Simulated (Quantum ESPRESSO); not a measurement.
**Band energies of TlCl**

```
CELL_PARAMETERS angstrom
      0.00000     3.16536     3.16536
      3.16536     0.00000     3.16536
      3.16536     3.16536     0.00000
ATOMIC_POSITIONS crystal
  Cl 0.50000 0.50000 0.50000
  Tl 0.00000 0.00000 0.00000
```

norm-conserving PBE (Quantum ESPRESSO, 60 Ry, scalar-relativistic); path ΓXWKΓLUWLK,UX; energies in eV from the valence-band maximum.

```
k (1/Å)  point  band 6  band 7  band 8  band 9  band 10  band 11  band 12  band 13
-------  -----  ------  ------  ------  ------  -------  -------  -------  -------
0.00         Γ   -9.85   -4.13   -2.11   -2.11    -2.11     7.02     7.02     7.02
0.33             -9.84   -4.52   -2.22   -2.22    -1.32     4.65     6.42     6.42
0.66             -9.80   -4.51   -2.47   -2.47    -1.79     4.16     6.22     6.22
0.99         X   -9.71   -3.63   -3.42   -2.60    -2.60     5.02     6.31     6.31
1.49         W   -9.74   -4.36   -3.01   -3.01    -1.04     4.34     5.03     5.03
1.84         K   -9.75   -4.47   -3.19   -2.34    -1.49     4.32     4.97     5.58
2.16             -9.80   -4.95   -2.72   -1.96    -0.54     3.11     4.93     5.08
2.58             -9.84   -4.58   -2.22   -1.99    -1.41     4.96     5.92     6.16
2.89         Γ   -9.85   -4.13   -2.11   -2.11    -2.11     7.02     7.02     7.02
3.21             -9.85   -4.62   -2.05   -2.05    -1.44     4.92     6.00     6.00
3.64             -9.82   -5.29   -1.92   -1.92    -0.11     2.40     4.73     4.73
3.75         L   -9.82   -5.32   -1.91   -1.91     0.00     2.24     4.67     4.67
3.95             -9.82   -5.20   -2.18   -1.98    -0.31     2.62     4.80     4.82
4.26             -9.77   -4.65   -3.03   -2.25    -1.23     3.92     4.97     5.38
4.36         U   -9.75   -4.47   -3.19   -2.34    -1.49     4.32     4.97     5.58
4.71         W   -9.74   -4.36   -3.01   -3.01    -1.04     4.34     5.03     5.03
4.97             -9.78   -4.80   -2.72   -2.45    -0.86     3.57     4.98     5.13
5.24             -9.82   -5.23   -2.11   -1.97    -0.24     2.53     4.77     4.78
5.41         L   -9.82   -5.32   -1.91   -1.91     0.00     2.24     4.67     4.67
5.59             -9.82   -5.23   -2.11   -1.96    -0.24     2.53     4.77     4.78
5.85             -9.78   -4.81   -2.84   -2.19    -1.02     3.60     4.96     5.24
6.02         K   -9.75   -4.47   -3.19   -2.34    -1.49     4.32     4.97     5.58
6.02         U   -9.75   -4.47   -3.19   -2.34    -1.49     4.32     4.97     5.58
6.37         X   -9.71   -3.63   -3.42   -2.60    -2.60     5.02     6.31     6.31
```

The PBE gap is direct, 2.24 eV at L.

Spin-orbit coupling is left out; with 6p states at a band edge it can lower the gap by many tenths of an eV, most of a small gap.

Geometry relaxed with PBEsol.

This is not the ordinary phase of the substance; no match was found in the copy of COD used, and its stability was not checked.
